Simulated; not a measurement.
Calculated with an electronic-structure code: CaScS₂, settings compared

input.yaml:

```yaml
crystal:
  lattice:
    - [1.968436, 3.409429, 0.0]
    - [-1.968436, 3.409429, 0.0]
    - [0.0, 0.0, 6.430517]
  atoms:
    - { symbol: S, position: [0.3333, 0.3334, 0.776] }
    - { symbol: S, position: [0.6667, 0.6666, 0.2542] }
    - { symbol: Ca, position: [0.3333, 0.3334, 0.4126] }
    - { symbol: Sc, position: [0.0, 0.0, 0.0] }
  symmetry: { tolerance: 0.0003 }
kpoints:
  mp_grid: { grid: [5, 5, 3], shift: [0, 0, 0] }
magnetization:
  spin_polarized: false
scf:
  occupations: { method: fermi_dirac }
hamiltonian:
  pseudopotentials: { kind: paw }
  xc: r2scan
basis:
  ecutwfc: 500
output:
  forces: true
  stress: true
  eigenvalues: true
```

Run with:

```bash
dft run input.yaml --threads 1 --pin off --max-ram 2560MiB --backend cpu --events-out ev --progress --plain --runs-dir out
```

Origin of the cell: a known structure type with other elements, at an estimated volume, so it need not be a known compound.

The smearing width isn't typed, so it takes its default of 0.1 eV.

Output of this run (shortened):

```
Warning: the atoms were moved onto the symmetric positions of the space group found under crystal.symmetry.tolerance 3.0e-4 (fractional; no operation is sought that the atoms, as they stand i […]
Pseudopotentials: kind: paw
Pseudopotential: S, paw, valence charge 6, recommended cutoff 500 eV (meta_gga), S.paw
Pseudopotential: Ca, paw, valence charge 10, recommended cutoff 500 eV (meta_gga), Ca.paw
Pseudopotential: Sc, paw, valence charge 11, recommended cutoff 500 eV (meta_gga), Sc.paw
Functional definition: r2SCAN
  exchange = r2scan_x(k0 = k0, k1 = k1, a1 = a1)
  correlation = r2scan_c
Crystal: 4 atoms, lattice volume = 86.314 Å³
Basis set: ecut = 500 eV, 2189 PW (Γ), exchange–correlation on 120×120×192 points (64 copies of the dense FFT grid, shifted against one another)
Bands: 21, of which v1, the nominal top of the filled ones, is band 17 counted from 1 (16 counted from 0)
[… 12 lines left out …]
Initial density: superposition of atomic densities (neutral atoms: chi_scale 0, normalization atom), corrected by the library's trained network
Functional: x = r2scan, c = r2scan; τ floored in thin density (d = 2e-4 eV/Å³)
SCF iter   1: F=—  HF=-5780.648554 eV  Δρ=9.76e-3  dr2=1.32e-1  dr2_τ=3.49e-2
SCF iter   2: F=—  HF=-5780.753346 eV  Δρ=3.96e-3  dr2=2.54e-2  dr2_τ=9.49e-4
SCF iter   3: F=—  HF=-5780.750796 eV  Δρ=1.62e-3  dr2=5.44e-3  dr2_τ=1.28e-4
SCF iter   4: F=—  HF=-5780.750593 eV  Δρ=5.31e-4  dr2=1.35e-3  dr2_τ=1.49e-5
SCF iter   5: F=—  HF=-5780.750363 eV  Δρ=2.61e-4  dr2=1.91e-4  dr2_τ=5.17e-6
SCF iter   6: F=—  HF=-5780.750336 eV  Δρ=9.90e-5  dr2=1.51e-5  dr2_τ=2.22e-7
SCF iter   7: F=—  HF=-5780.750336 eV  Δρ=1.93e-5  dr2=4.58e-7  dr2_τ=1.64e-8
SCF iter   8: F=-5780.750336 eV  HF=-5780.750336 eV  Δρ=5.27e-6  dr2=3.67e-8  dr2_τ=1.58e-9
SCF 1 converged in 8 iterations: F = -5780.750336 eV  dr2 = 3.67e-8
SCF converged after 8 iterations
Free energy (F): -5780.750336 eV
Harris-Foulkes:  -5780.750336 eV  (|F-HF|=5.21e-10)
Internal energy: -5780.666056 eV  (E = F + TS)
E sigma→0 (E₀):  -5780.708196 eV
Entropy (-TS):   -0.084280 eV (-21.070 meV/atom)
Fermi energy:    9.272690 eV
--- Per-component energies (eV) ---
  E_band       = -321.646623
  E_kinetic    = 763.678892
  E_local      = -1937.147181  (includes V_loc(G=0)·N_el)
  E_nonlocal   = 201.765868
  E_hartree    = 672.547008
  E_xc         = -425.660082
  E_vxc        = -531.550482  (∫ρ·V_xc dr)
  E_paw        = -3047.307679  (= ΣΔE_a)
  E_vpaw       = -193.384572  (= ΣTr[D̂ρ^β])
  E_aug_tail   = 0.000003  (compensation charges beyond the density's cutoff)
  E_vtau       = 29.893721  (kinetic-family band-sum trace: ∫τ·v_τ [+ j·A + Jᵃ·Aᵃ] dr)
  E_ewald      = -2007.864194
  E_core_change = -0.678691  (= ΣΔE_core)
  E_smearing   = -0.084280  (= −TS)
  Σ components = -5780.750336   (vs F -5780.750336, Δ=0.00e0)
--- Forces (eV/Å), atoms counted from 1 ---
  atom   1  S      0.000000     0.000000     3.762837
  atom   2  S      0.000000     0.000000    -2.708644
  atom   3  Ca     0.000000     0.000000    -0.415242
  atom   4  Sc     0.000000     0.000000    -0.638973
  max |Σ_I F_I| component: 2.24e-5 eV/Å
--- Stress (GPa, compression-positive) ---
        3.998750      -0.000000      -0.000000
       -0.000000       3.998750      -0.000000
       -0.000000       0.000000      14.619212
  P = ⅓ Tr σ = 7.5389 GPa (75.389 kbar)
```

The same input was run again with these changes:

1. `scf.initial_density.chi_scale` default → 0.0; `basis.xc_grid` default → 2; `hamiltonian.dispersion` default → d4
2. `hamiltonian.xc` r2scan → lda
3. `hamiltonian.hubbard` default → { sites: [{ species: Ca, l: f, u_eff: 30.0 }] }; `scf.max_iter` default → 100

```
 run            end  SCF iterations  P (GPa)  max force component (eV/Å)  moment (μB)  ΔE(σ→0) (meV/atom)
base      converged               8     7.54                       3.763            –                   0
   1      converged              10     6.81                       3.760            –                   –
   2      converged               8     2.39                       3.548            –                   –
   3  input refused               0        –                           –            –                   –
```

Energies are compared only where functional, datasets, charge and starting cell are the same.

Caveats of the base run: no moments, though an odd count or open d shells may carry them; the k mesh is coarse if the cell is a metal.

The base run ran for 8.5 s on 1 thread of Arm Neoverse V1, on a shared host, peak memory 0.48 GiB, from the program's own first density.
